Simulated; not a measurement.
Zr2F2N:
```
CELL_PARAMETERS angstrom
      3.29705     0.00000     0.00000
     -1.64853     2.85533     0.00000
      0.00000     0.00000    36.00000
ATOMIC_POSITIONS crystal
  F  0.33333 0.66667 0.43086
  Zr 0.66667 0.33333 0.46773
  N  0.00000 0.00000 0.50000
  Zr 0.33333 0.66667 0.53227
  F  0.66667 0.33333 0.56914
```
Free-standing layer in the xy plane with vacuum along z and no interaction between images.

Relaxed with PBE.

Problem. Tabulate the total density of states from the unnamed program at the PBE level (PAW).

Solution. States/eV per cell of 5 atoms, means over 0.25 eV bins, energy of the bin centre from the Fermi level.

```
E (eV)  total
------  -----
-7.85   10.07
-7.60   11.77
-7.35   20.22
-7.10    0.00
-6.85    0.00
-6.60    0.00
-6.35    0.00
-6.10    0.00
-5.85    7.38
-5.60    7.13
-5.35    9.49
-5.10    0.00
-4.85    0.00
-4.60    0.00
-4.35    0.00
-4.10    0.00
-3.85    0.00
-3.60    0.00
-3.35    0.00
-3.10    0.00
-2.85    0.00
-2.60    0.86
-2.35    0.94
-2.10    1.01
-1.85    1.11
-1.60    1.36
-1.35    1.24
-1.10    0.70
-0.85    0.62
-0.60    1.34
-0.35    1.72
-0.10    1.15
0.15     0.97
0.40     1.95
0.65     1.21
0.90     1.13
1.15     1.26
1.40     2.15
1.65     3.85
1.90     7.35
2.15     6.58
2.40     3.97
2.65     4.81
2.90     3.85
3.15     4.37
3.40     3.63
```

Space group P-3m1 (M2XT2 MXene (fcc sites)-type). The layer was typed in or built on a layer type; whether it exists free-standing was not checked. The cell was relaxed with PBE under the symmetry of its start; whether a distortion lowers the energy is not shown. The workflow began spin-polarised and lost its moments. Spin–orbit coupling is left out wherever it is not named.

Potentials: the later of the program's two PAW sets.
